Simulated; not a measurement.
Phonons of YHSe (space group P-6m2) at Γ, M = (0.5, 0.0, 0.0), A = (0.0, 0.0, 0.5), L = (0.5, 0.0, 0.5).

YHSe (space group P-6m2)

```yaml
crystal:
  lattice:
    - [3.76373, 0.00000, 0.00000]
    - [-1.88186, 3.25948, 0.00000]
    - [0.00000, 0.00000, 3.81456]
  atoms:
    - { symbol: Y, position: [0.00000, 0.00000, 0.00000] }
    - { symbol: H, position: [0.33333, 0.66667, 0.00000] }
    - { symbol: Se, position: [0.66667, 0.33333, 0.50000] }
```

These are LDA (plane waves to 420 eV, PAW, scalar-relativistic) values and carry that method's errors. DFPT wavenumbers on a 8×8×6 k mesh, in cm⁻¹; i marks imaginary ones, q is in fractions of the reciprocal vectors of the cell shown, and the three acoustic modes at Γ are left out. The non-analytic (LO-TO) term is not included, so polar modes at Γ have their transverse values. YHSe is a semiconductor here, with an LDA gap of 1.31 eV. This structure of YHSe comes from the Materials Project and wasn't matched to a measured cell, so whether it has been observed is unchecked. YHSe is run without spin polarisation. YHSe was relaxed with its symmetry unable to fall.

```tsv
q	wavenumbers (cm⁻¹)
Γ	197 (×2), 216, 706, 1141 (×2)
M = (0.5, 0.0, 0.0)	119, 140, 175, 182, 183, 234, 717, 1142, 1211
A = (0.0, 0.0, 0.5)	135 (×2), 143 (×2), 198, 217, 733, 1167 (×2)
L = (0.5, 0.0, 0.5)	131, 158, 160, 162, 211, 217, 711, 1154, 1193
```

The structure shows no imaginary mode at these points (lowest 119 cm⁻¹ at M = (0.5, 0.0, 0.0)); other wave vectors were not tested.

Highest mode: 1211 cm⁻¹ at M = (0.5, 0.0, 0.0).
